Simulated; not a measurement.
A starting guess for NbSiB:

```xyz
6
Lattice="1.5443 -6.7295 0.0000 1.5443 6.7295 0.0000 0.0000 0.0000 2.9833" Properties=species:S:1:pos:R:3 pbc="T T T"
Si     1.5443    -2.6744     0.7458
Si     1.5443     2.6744     2.2375
B      1.5443     0.4528     2.2375
B      1.5443    -0.4528     0.7458
Nb     1.5443     5.5245     2.2375
Nb     1.5443    -5.5245     0.7458
```

Problem. What pressure and largest force component does r²SCAN in a plane-wave PAW code find here?

Solution. 43.3 GPa and 4.33 eV/Å.

Problem. Cell and atoms are relaxed under the start's symmetry. What changes?

Solution. The volume grows by 13.4 % and the energy changes by -280 meV/atom; space group Cmcm. Structure at the end of this first relaxation, on a coarse k-mesh:
```xyz
6
Lattice="1.6452 -6.7229 0.0000 1.6452 6.7229 0.0000 0.0000 0.0000 3.1794" Properties=species:S:1:pos:R:3 pbc="T T T"
Si     1.6452    -2.7210     0.7948
Si     1.6452     2.7210     2.3845
B      1.6452     0.4429     2.3845
B      1.6452    -0.4429     0.7948
Nb     1.6452     5.4070     2.3845
Nb     1.6452    -5.4070     0.7948
```

The start of the workflow was typed in or built on a structure type; neither database checked (COD, Materials Project) lists it. Whether it is the stable phase at ambient conditions was not checked. The r²SCAN relaxation kept the symmetry of its start; its stability against distortions is not shown here. The run is not spin-polarised.

Potentials: the later of the program's two PAW sets.
